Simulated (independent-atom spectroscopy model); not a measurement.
# Angle-resolved photoemission from 1.4 nm HfN on Al₂O₃

Simulated: angle-resolved photoelectron peak ratio of a uniform film on a substrate, with effective attenuation lengths from TPP-2M inelastic mean free paths (nominal band gaps) corrected for elastic scattering by the single-scattering albedo, Dirac-Hartree-Slater cross sections, magic-angle geometry in the dipole approximation. Angles are from the surface normal. Film HfN (12.38 g/cm³) on Al₂O₃ (3.95 g/cm³), photon energy 1486.7 eV, peaks Hf 4d5/2 (film) and O 1s (substrate).

Attenuation lengths: 1.54 nm for the film peak in the film, 1.23 nm for the substrate peak in the film and 2.06 nm in the substrate.

The ratio is R = R∞·[1 − exp(−d/(L_f cos θ))]/exp(−d/(L_s cos θ)), with L_f and L_s the first two lengths and R∞ = 1.258 the ratio of the bulk signals, which holds the third.

| emission angle (°) | film/substrate ratio |
| --- | --- |
| 0 | 2.35 |
| 10 | 2.42 |
| 20 | 2.63 |
| 30 | 3.06 |
| 40 | 3.88 |
| 45 | 4.58 |
| 50 | 5.63 |
| 55 | 7.33 |
